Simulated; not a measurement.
Property card for Ce

Ce:
Space group P6₃/mmc (No. 194); a = 3.0212 Å, b = 3.0212 Å, c = 5.6941 Å, α = 90.00°, β = 90.00°, γ = 120.00°

```
atom  site  symmetry       x       y       z
----  ----  --------  ------  ------  ------
Ce      2c      -6m2  0.3333  0.6667  0.2500
```

Space group P6_3/mmc (No. 194), hcp (Mg type); conventional cell a = b = 3.021 Å, c = 5.694 Å, α = β = 90.00°, γ = 120.00°.

Method: LDA in a plane-wave PAW code. The cell and atoms are relaxed at this level. Other levels are named where they apply.

**Cell and energy**

```
Property              Result
---------------  -----------
Volume per atom     22.51 Å³
Density          10.34 g/cm³
```

**Electronic structure**

```
Item                                                                       Result
------------------------------------  -------------------------------------------
Electronic character                                            metallic (no gap)
Density of states at the Fermi level  2.6 states/eV per atom (mean over ±0.08 eV)
```

**Magnetism**

```
Quantity                                          Result
--------------  ----------------------------------------
Magnetic order  non-magnetic (starting moments vanished)
```

**Mechanics**

```
Quantity                              Result
----------------------------------  --------
Bulk modulus (Birch–Murnaghan fit)  54.5 GPa
Pressure derivative B′                   7.2
```

The workflow started from an entry of the Crystallography Open Database (COD), which files this formula under 3 space groups. It is not the phase usual at ambient conditions (space group No. 225). The cell keeps a stress of up to 0.2 GPa. The LDA relaxation kept the symmetry of its start; whether a distortion lowers the energy is not shown. The workflow began spin-polarised and lost its moments. The volume moved by -35 % from the start of the relaxation. The filed measured cell has 34.4 Å³ per atom. The 4f shell is in the valence and no Hubbard U is applied, so LDA makes the 4f electron itinerant and bonding. This gives a collapsed, non-magnetic state like that of α-Ce, not the localised 4f moments of Ce at the measured volume. Axis ratios of metals converge slowly with the k-mesh, so a and c are less sure than the volume. On the denser mesh and wider smearing of the elastic run this cell carries a stress of 0.8 GPa. Scalar-relativistic: spin–orbit coupling is off unless named, which matters more the heavier the elements.

Potentials: the later of the program's two PAW sets.
